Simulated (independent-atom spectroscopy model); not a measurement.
# X-ray reflectivity of WSe₂ / SiC

Model calculation of the specular X-ray reflectivity by Parratt recursion with Névot-Croce roughness and Henke factors; no beam divergence or background; θ is the grazing angle of incidence, not 2θ. Photon energy 8047.8 eV; layers from the top.

```
layer  density (g/cm³)  thickness (nm)  roughness of its top (nm)
 WSe₂             9.05            3.52                       0.63
  SiC             3.21       substrate                       0.65
```

(θ (°), log₁₀ R): (0.100, -0.02), (0.150, -0.02), (0.200, -0.04), (0.250, -0.07), (0.300, -0.47), (0.350, -0.70), (0.400, -0.88), (0.450, -1.05), (0.500, -1.21), (0.550, -1.36), (0.600, -1.52), (0.650, -1.67), (0.700, -1.83), (0.750, -2.00), (0.800, -2.16), (0.850, -2.34), (0.900, -2.53), (0.950, -2.73), (1.000, -2.94), (1.050, -3.17), (1.100, -3.41), (1.150, -3.68), (1.200, -3.97), (1.250, -4.25), (1.300, -4.48), (1.350, -4.57), (1.400, -4.56), (1.450, -4.51), (1.500, -4.46), (1.550, -4.44), (1.600, -4.44), (1.650, -4.46), (1.700, -4.50), (1.750, -4.56), (1.800, -4.63), (1.850, -4.72), (1.900, -4.82), (1.950, -4.94), (2.000, -5.06), (2.050, -5.20), (2.100, -5.36), (2.150, -5.53), (2.200, -5.71), (2.250, -5.91), (2.300, -6.13), (2.350, -6.37), (2.400, -6.62), (2.450, -6.88), (2.500, -7.10), (2.550, -7.25)

The reflectivity stays below one half from 0.3° on. Away from its ends the grid shows 1 minimum deeper than 0.02 in log₁₀ R, and log₁₀ R is -7.3 at 2.55°.
